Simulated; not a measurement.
**Computed properties of GeW**

GeW:
```
CELL_PARAMETERS angstrom
      3.11292     0.00000     0.00000
      0.00000     3.11292     0.00000
      0.00000     0.00000     3.11292
ATOMIC_POSITIONS crystal
  W  0.00000 0.00000 0.00000
  Ge 0.50000 0.50000 0.50000
```

Space group Pm-3m (No. 221), CsCl type; conventional cell a = b = c = 3.113 Å, α = β = γ = 90.00°.

Method: plane-wave PAW r²SCAN. Structure relaxed to zero pressure with the same functional. Other levels are named where they apply.

**Cell and energy**

```
Item                                                          Value
-----------------------------------------------------  ------------
Volume per atom                                            15.08 Å³
Density                                                 14.12 g/cm³
Formation energy from the elements (no fitted shifts)  0.50 eV/atom
```

**Electronic structure**

```
Item                                                                         Value
------------------------------------  --------------------------------------------
Electronic character                                             metallic (no gap)
Density of states at the Fermi level  0.92 states/eV per atom (mean over ±0.08 eV)
```

**Mechanics**

```
Property                                                                      Result
--------------------------------------------  --------------------------------------
Bulk modulus (Birch–Murnaghan fit)                                           223 GPa
Pressure derivative B′                                                           4.2
Elastic constants (relaxed ions, GPa)               C11 = 302, C12 = 183, C44 = 91.0
Mechanical stability                          stable (all eigenvalues of C positive)
Hill bulk and shear moduli                                          223 and 76.6 GPa
Young's modulus                                                              206 GPa
Poisson's ratio                                                                 0.35
Debye temperature from the elastic constants                                   315 K
```

The cell is a constructed one: a structure type filled with these elements; neither database checked (COD, Materials Project) lists it. Whether it is the stable phase at ambient conditions was not checked. The r²SCAN relaxation kept the symmetry of its start; its stability against distortions is not shown here. No spin polarisation was allowed. As this level gives no gap, shear constants depend on the k-mesh and smearing (Fermi–Dirac, 0.1 eV here). The references are the lowest solids computed at this level, not always the standard phases. Scalar-relativistic: spin–orbit coupling is off unless named, which matters more the heavier the elements.

Potentials: the later of the program's two PAW sets.
